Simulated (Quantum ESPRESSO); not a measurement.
Field gradients of YVO$_{4}$ from the PAW reconstruction of the field gradient on a scalar-relativistic PBE ground state (a modified build of Quantum ESPRESSO, JTH datasets), 22.5 Ha, k-mesh 5×5×5 through Γ:

```
CELL_PARAMETERS angstrom
     -3.56735     3.56735     3.14835
      3.56735    -3.56735     3.14835
      3.56735     3.56735    -3.14835
ATOMIC_POSITIONS crystal
  Y  0.00000 0.00000 0.00000
  Y  0.75000 0.25000 0.50000
  V  0.50000 0.50000 0.00000
  V  0.25000 0.75000 0.50000
  O  0.07545 0.76006 0.68461
  O  0.51006 0.32545 0.18461
  O  0.07545 0.39084 0.31539
  O  0.14084 0.32545 0.81539
  O  0.67455 0.85916 0.18461
  O  0.23994 0.92455 0.31539
  O  0.67455 0.48994 0.81539
  O  0.60916 0.92455 0.68461
```
Geometry: a computed entry of the Materials Project; it was not checked against measured cells. It is YVO4 in I4₁/amd; whether this form has been observed was not checked. Stability against distortions was not tested. The run has no spin polarisation.

Vzz is the sum of three terms, each taken along its main axis: the smooth valence density, the ions (nucleus and frozen core) with the augmentation charges of all other spheres, and the all-electron minus smooth density in the atom's own sphere. The split hangs on the datasets.  Cores are frozen. Against all-electron runs on small test molecules, this scheme's |Vzz| missed by −2 to +6 % on O. Y, V had no test against all-electron runs. Where η passes 0.9 the sign of Vzz means little.

```tsv
site	smooth valence density	ions and other spheres	own sphere	Vzz (a.u.)
Y (atoms 1, 2)	-0.062	0.066	[?]	[?]
V (atoms 3, 4)	-0.235	0.243	[?]	[?]
```

Question: Complete the blanks.

Answer: 
- Y (atoms 1, 2), own sphere: 0.444
- Y (atoms 1, 2), Vzz (a.u.): 0.447
- V (atoms 3, 4), own sphere: -0.451
- V (atoms 3, 4), Vzz (a.u.): -0.443
